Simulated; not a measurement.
Given:

FeBiO$_{3}$:
```
CELL_PARAMETERS angstrom
      0.00000     3.88609     3.88609
      3.88609     0.00000     3.88609
      3.88609     3.88609     0.00000
ATOMIC_POSITIONS crystal
  Bi 0.75000 0.75000 0.75000
  Fe 0.00000 0.00000 0.00000
  O  0.25000 0.75000 0.75000
  O  0.25000 0.25000 0.75000
  O  0.25000 0.75000 0.25000
  Bi 0.25000 0.25000 0.25000
  Fe 0.50000 0.50000 0.50000
  O  0.75000 0.25000 0.25000
  O  0.75000 0.75000 0.25000
  O  0.75000 0.25000 0.75000
```
The run is spin-polarised; directions of the spins, atom by atom: 0 ↑ 0 0 0 0 ↓ 0 0 0.

This is the HSE06-relaxed structure.

Task: All from HSE06 in a plane-wave PAW code, unless another level is named. Give the band gap.

Result: 1.56 eV (indirect).

Task: Predict the smallest direct gap on the standard path.

Result: 2.23 eV.

Task: Predict the valence-band maximum.

Result: at L.

Task: What about the conduction-band minimum?

Result: at X (3 equivalent valleys).

Space group Pm-3m (cubic perovskite). A made-up cell: these elements were put on the sites of a structure type; neither database checked (COD, Materials Project) lists it. It is not the phase usual at ambient conditions (space group No. 161). The HSE06 relaxation kept the symmetry of its start, as lowered by the spin order; whether a distortion lowers the energy is not shown. Magnetic state: antiferromagnetic, chosen from 4 collinear starts compared on coarse meshes with r²SCAN (ties went to the first, and starts can fall back to one state), not a proven ground state. Other orbital occupations within this spin state were not tried. The hybrid was solved on a coarse mesh, the path and, where they were found, the r²SCAN edge points; its band edges are the extreme levels among these. Point labels and valley counts follow the cell and symmetry of the run, lower than the named group. Spin–orbit coupling is left out wherever it is not named.

Potentials: the later of the program's two PAW sets.
